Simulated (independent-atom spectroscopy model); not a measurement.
## Sr₃CaSn₁₆: ion backscattering

Material: Sr₃CaSn₁₆, density 6.252 g/cm³ (from a DFT-relaxed cell). Calculated for a thin film: kinematic factor at the mean atomic weight, Rutherford cross section in the laboratory frame with L'Ecuyer screening, area = atoms × cross section. Energy loss, isotope splitting and nuclear resonances are left out, resolution is ideal, and atoms about as light as the ion give no peak.

Input settings:

```yaml
task: "rbs"
elements: ["Sr", "Ca", "Sn"]
counts: [3, 1, 16]
density: 6.252   # g/cm^3
ion: "H"
ion_energy: 0.1   # MeV
scattering_angle: 170   # deg
```

Conditions: 0.1 MeV ¹H ions, scattering angle 170°.

| energy (keV) | assignment | relative intensity | kinematic factor | cross section (b/sr) |
| --- | --- | --- | --- | --- |
| 90.5 | Ca | 1.1 | 0.9050 | 51.1 |
| 95.5 | Sr | 11.2 | 0.9554 | 178 |
| 96.7 | Sn | 100.0 | 0.9669 | 299 |
